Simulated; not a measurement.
The cell whose phonons are given is a generated cell of NbAs: the first start was made by placing the elements on the sites of a structure type, and the end was not matched to a known phase here, so it may be hypothetical.

Phonons of a relaxed structure of NbAs by density-functional perturbation theory (low response-accuracy setting, no LO–TO term) at Γ and zone-boundary points with q components 0 or ½ of the primitive reciprocal vectors. The numbers are results of PBEsol (plane waves to 420 eV, PAW, scalar-relativistic), not measurements. Γ-centred k-mesh 12×12×12, Fermi–Dirac smearing 0.05 eV. The values are rounded to 5 cm⁻¹; in metals and narrow-gap cells they move by 10 % and more with mesh and smearing.

```
CELL_PARAMETERS angstrom
      3.18021     0.00000     0.00000
      0.00000     3.18021     0.00000
      0.00000     0.00000     3.18021
ATOMIC_POSITIONS crystal
  Nb 0.00000 0.00000 0.00000
  As 0.50000 0.50000 0.50000
```

Space group Pm-3m (No. 221), CsCl type.

```json
[
 {"q": "Γ", "wavenumbers (cm⁻¹; i marks imaginary)": "0 (×3), 180 (×3)"},
 {"q": "X (½, 0, 0)", "wavenumbers (cm⁻¹; i marks imaginary)": "120 (×2), 160 (×2), 190, 205"},
 {"q": "M (½, ½, 0)", "wavenumbers (cm⁻¹; i marks imaginary)": "105, 135 (×2), 170, 180 (×2)"},
 {"q": "R (½, ½, ½)", "wavenumbers (cm⁻¹; i marks imaginary)": "130 (×3), 205 (×3)"}
]
```

No instability shows at these points (nothing beyond 15i cm⁻¹, the threshold used here). Other wavevectors were not sampled, so this does not prove stability.

No spin polarisation in the result.
